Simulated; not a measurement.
According to plane-wave PAW PBEsol, O in the α-O2 structure (C2/m) relaxes to a = 6.280 Å, b = 3.843 Å, c = 4.606 Å, β = 115.9°.

The Kohn–Sham gap is 1.90 eV (smallest direct gap 1.92 eV). The magnetic state found is ferromagnetic.

Symmetry was held in the PBEsol relaxation. The final state is ferromagnetic, chosen from 5 collinear starts compared on coarse meshes (ties went to the first, and starts can fall back to one state), not a proven ground state. Textbook magnetic order: antiferromagnetic. The substance is a gas or liquid at ambient conditions; this is its low-temperature solid. The volume moved by 44 % from the start of the relaxation. No Hubbard U is applied. A crystal of weakly bound units computed without a dispersion correction: the cell and the soft elastic constants depend strongly on that.

Potentials: the later of the program's two PAW sets.
